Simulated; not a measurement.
A starting guess for ZnO:

```xyz
4
Lattice="3.1375 0.0000 0.0000 -1.5688 2.7172 0.0000 0.0000 0.0000 5.1385" Properties=species:S:1:pos:R:3 pbc="T T T"
Zn     1.5688     0.9057     0.0000
Zn     0.0000     1.8114     2.5693
O      1.5688     0.9057     3.2126
O      0.0000     1.8114     0.6433
```

Question: What pressure and largest force component does the unnamed program at the PBEsol level (PAW) find here?

Answer: 12.3 GPa and 0.01 eV/Å.

Question: Cell and atoms are relaxed under the start's symmetry. What changes?

Answer: The volume grows by 7.5 % and the energy changes by -30 meV/atom; space group P6_3mc. Structure at the end of this first relaxation, on a 9×9×5 k-mesh:
```xyz
4
Lattice="3.2294 0.0000 0.0000 -1.6147 2.7967 0.0000 0.0000 0.0000 5.2149" Properties=species:S:1:pos:R:3 pbc="T T T"
Zn     1.6147     0.9322     0.0106
Zn     0.0000     1.8645     2.6180
O      1.6147     0.9322     3.2498
O      0.0000     1.8645     0.6423
```

The cell was relaxed with PBEsol under the symmetry of its start.

Potentials: the later of the program's two PAW sets.
